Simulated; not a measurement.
## YS: input and output

input.yaml

```yaml
crystal:
  lattice:
    - [0.0, 2.801255, 2.801255]
    - [2.801255, 0.0, 2.801255]
    - [2.801255, 2.801255, 0.0]
  atoms:
    - { symbol: S, position: [0.0, 0.0, 0.0] }
    - { symbol: "Y", position: [0.5, 0.5, 0.5] }
  symmetry: { tolerance: 0.0003 }
kpoints:
  mp_grid: { grid: [10, 10, 10], shift: [0, 0, 0] }
  band_path:
    path:
      - [0.0, 0.0, 0.0]
      - [0.5, 0.0, 0.5]
      - [0.625, 0.25, 0.625]
      - [0.375, 0.375, 0.75]
      - [0.0, 0.0, 0.0]
      - [0.5, 0.5, 0.5]
      - [0.5, 0.25, 0.75]
      - [0.5, 0.0, 0.5]
    npoints: 8
magnetization:
  spin_polarized: false
scf:
  occupations: { method: fermi_dirac }
  lower_state_search: "off"
  max_iter: 200
hamiltonian:
  pseudopotentials: { kind: paw }
  xc: pbesol
basis:
  ecutwfc: 420
  fft_grid_basis: typed
output:
  forces: true
  stress: true
  eigenvalues: true
  bader: true
  populations: true
  elf: true
  write_potential: true
  volumetric_format: npy
  dos:
    e_range: [-12, 8]
    de: 0.05
    projected: { site_lists: { S: [S], "Y": ["Y"] } }
checkpoint:
  read: saved_state
```

The saved state is an earlier solution for the same cell, perhaps on another mesh. 

Output (shortened):

```
Free energy (F): -4684.1982 eV
Harris-Foulkes:  -4684.1982 eV  (|F-HF|=1.98e-9)
Internal energy: -4684.1638 eV  (E = F + TS)
E sigma→0 (E₀):  -4684.1810 eV
Entropy (-TS):   -0.0344 eV (-17.192 meV/atom)
Fermi energy:    11.5488 eV
--- Per-component energies (eV) ---
  E_band       = -91.8513
  E_kinetic    = 413.6755
  E_local      = -643.2833  (includes V_loc(G=0)·N_el)
  E_nonlocal   = 79.3820
  E_hartree    = 202.8539
  E_xc         = -269.5289
  E_vxc        = -287.8681  (∫ρ·V_xc dr)
  E_paw        = -3357.5682  (= ΣΔE_a)
  E_vpaw       = -59.4661  (= ΣTr[D̂ρ^β])
  E_aug_tail   = 0.0000  (compensation charges beyond the density's cutoff)
  E_ewald      = -1109.9056
  E_core_change = 0.2107  (= ΣΔE_core)
  E_smearing   = -0.0344  (= −TS)
--- Stress (GPa, compression-positive) ---
       -6.6967       0.0000       0.0000
        0.0000      -6.6967       0.0000
        0.0000       0.0000      -6.6967
  P = ⅓ Tr σ = -6.6967 GPa (-66.967 kbar)
--- Löwdin populations: 2 sites ---
  site symbol       q [e]
     0      S      6.2713
     1      Y     10.6437
  spilling = 0.0050 (of n_electrons = 17.0000)
--- Bader charges: 2 sites ---
  site symbol  charge [e]  shift [e]
     0      S     -1.6385     0.0000
     1      Y      1.6385     0.0000
```

Total energies depend on the potentials used, so only differences within one code and one set of settings carry meaning.

Origin: a known structure type with other elements, at an estimated volume, so it need not be a known compound. Caveats: many states at the Fermi level without spin polarisation, so a magnetic state may lie lower.

Cost: the run behind this (2 atoms in its input) took 9.7 s on one thread (processor not recorded). The program was a development build.
